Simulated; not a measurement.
An input:

Input:
```yaml
crystal:
  lattice:
    - [3.1722197685, 0.0, 0.0]
    - [-1.5861098842, 2.7472229059, 0.0]
    - [0.0, 0.0, 6.8685703903]
  atoms:
    - { symbol: Mo, position: [0.0, 0.0, 0.0] }
    - { symbol: S, position: [0.3333333333, 0.6666666667, 0.2262940668] }
    - { symbol: S, position: [0.3333333333, 0.6666666667, 0.7737059332] }
kpoints:
  mp_grid: { grid: [10, 10, 4] }
  band_path:
    path:
      - [[0.0, 0.0, 0.0], [0.5, 0.0, 0.0], [0.3333333333, 0.3333333333, 0.0], [0.0, 0.0, 0.0], [0.0, 0.0, 0.5], [0.5, 0.0, 0.5], [0.3333333333, 0.3333333333, 0.5], [0.0, 0.0, 0.5]]  # Γ-M-K-Γ-A-L-H-A
      - [[0.5, 0.0, 0.5], [0.5, 0.0, 0.0]]  # L-M
      - [[0.3333333333, 0.3333333333, 0.5], [0.3333333333, 0.3333333333, 0.0]]  # H-K
      - [VBM, CBM]
    npoints: 12
hamiltonian:
  xc: r2scan
  dispersion: d4
  pseudopotentials: { kind: paw }
scf:
  n_extra_bands: 8
  convergence: { dr2_threshold: 0.0000000001 }
  occupations: { method: fixed }
checkpoint: { write: static.run }
output:
  forces: true
  stress: true
  eigenvalues: true
  cutoff_correction: 700 eV
  dos:
    e_range: [-15.0, 12.0]
    de: 0.05
    nscf_kmesh: { grid: [15, 15, 6] }
    projected: { site_lists: { cell: [Mo, S] } }
```

Q: How many symmetry operations and irreducible k-points will the run report?

A: 12 operations, 42 of 400 k-points.

Q: With a cutoff of 500 eV, how many plane waves at Γ?

A: 1531.

It took around 40 core-seconds (rough) on shared server cores.

Space group P-6m2. The first step of the workflow began from a Materials Project structure, measured or hypothetical; the Crystallography Open Database copy checked does not list it. It is not the phase usual at ambient conditions (space group No. 160, 194). The cell keeps a stress of up to 0.2 GPa. The r²SCAN+D4 relaxation kept the symmetry of its start. At this level the phase is mechanically unstable. The run is not spin-polarised.

Potentials: the later of the program's two PAW sets.

The program is a plane-wave DFT code.
